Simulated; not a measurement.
**Polymorphs of RaTe**

Method: PBEsol, scalar-relativistic; spin polarisation where moments were expected; PAW, 600 eV, Gaussian smearing of 0.05 eV.

9 relaxed cells of RaTe are compared, each from another structure type and at zero pressure. Energies are at 0 K and, with meshes that differ between cells, good to about 5 meV/atom.

Problem. Which of these relaxed cells, the lowest five of the 9, lies lowest?
A. Space group Pm-3m. Conventional cell: a = 4.261 Å, b = 4.261 Å, c = 4.261 Å, α = 90.00°, β = 90.00°, γ = 90.00°. Ra (atom 1) has 8 Te at 3.69 Å as nearest neighbours. Around Te (atom 2) lie 8 Ra at 3.69 Å.
B. Space group P6_3/mmc. Conventional cell: a = 4.942 Å, b = 4.942 Å, c = 8.684 Å, α = 90.00°, β = 90.00°, γ = 120.00°. Around Ra (atom 1) lie 6 Te at 3.59 Å. Te (atom 3) has 6 Ra at 3.59 Å as nearest neighbours.
C. Space group P6_3/mmc. Conventional cell: a = 4.894 Å, b = 4.894 Å, c = 8.678 Å, α = 90.00°, β = 90.00°, γ = 120.00°. Ra (atom 1) has 6 Te at 3.56 Å as nearest neighbours. Te (atom 3) is surrounded by 6 Ra at 3.56 Å.
D. Space group Cmcm. The conventional cell has a = 4.556 Å, b = 13.218 Å, c = 5.549 Å, α = 90.00°, β = 90.00°, γ = 90.00°. Ra (atom 1) is surrounded by 7 Te at 3.51 to 3.85 Å. Te (atom 3) has 7 Ra at 3.51 to 3.85 Å as nearest neighbours.
E. Space group Fm-3m. The conventional cell has a = 7.143 Å, b = 7.143 Å, c = 7.143 Å, α = 90.00°, β = 90.00°, γ = 90.00°. Ra (atom 1) has 6 Te at 3.57 Å as nearest neighbours. Te (atom 2) has 6 Ra at 3.57 Å as nearest neighbours.

Solution. E. It is the rocksalt start (final group Fm-3m); the next lies 50 meV/atom higher.

| start | final group | ΔE (meV/atom) | V (Å³/atom) | gap (eV) | B0 (GPa) | unlike neighbours of Ra | their mean distance (Å) |
| --- | --- | --- | --- | --- | --- | --- | --- |
| rocksalt | Fm-3m | 0 | 45.55 | 1.71 | 30 | 6 | 3.57 |
| antiNiAs | P6_3/mmc | 50 | 45.00 | 1.41 | 29 | 6 | 3.56 |
| NiAs-type | P6_3/mmc | 71 | 45.91 | 1.83 | 29 | 6 | 3.59 |
| CrB-type | Cmcm | 74 | 41.77 | 1.52 | – | 7 | 3.65 |
| CsCl-type | Pm-3m | 91 | 38.68 | 1.03 | 34 | 8 | 3.69 |
| WC-type | P-6m2 | 103 | 45.27 | 1.45 | 28 | 6 | 3.58 |
| wurtzite | P6_3/mmc | 149 | 56.11 | 1.99 | – | 5 | 3.51 |
| zincblende | F-43m | 317 | 61.98 | 2.03 | 19 | 4 | 3.43 |
| hBN¶ | P6_3/mmc | 687 | 121.00 | 2.00 | – | 3 | 3.34 |

Unlike neighbours are counted within 20 % of the shortest unlike distance from the first Ra site.

The lowest is the rocksalt start (final group Fm-3m), 50 meV/atom under the antiNiAs start (final group P6_3/mmc); for scale, kT at 300 K is 26 meV. The bonds lengthen as the coordination of Ra rises (3.43 Å with 4 neighbours, 3.51 Å with 5 neighbours, 3.57 Å with 6 neighbours, a mean of 4 cells, 3.65 Å with 7 neighbours, 3.69 Å with 8 neighbours; cells marked ¶ left out), since the same electrons are shared among more bonds, and yet the volume falls (62.0, 56.1, 45.4, 41.8, 38.7 Å³/atom), because higher coordination packs the atoms more densely. Some starts (wurtzite to h-MgO-type) relaxed away from their type, so their rows describe the final cell.

Most of these cells are trial structures from prototypes, so the list needn't hold the true ground state. ¶ A cell of separate layers, chains or molecules: without a dispersion correction their spacing is ill-determined, and with it the volume and the energy against dense forms. Spin–orbit coupling is left out, which matters for the heaviest elements here. The PAW datasets were made for PBE. The gaps are differences of one-electron levels.

All runs used the PAW datasets of the set soft_2.

Wall-clock times with 2 to 4 atoms in the input, where recorded: PBEsol single point (20 runs), 1.1 to 86 s each; PBEsol fixed-volume relaxation (12 runs), 6 to 33 s each. They ran on 4 threads of Arm Neoverse V1 (where recorded). Each time covers all that its run computed. Some hosts were shared, and the program was a development build.
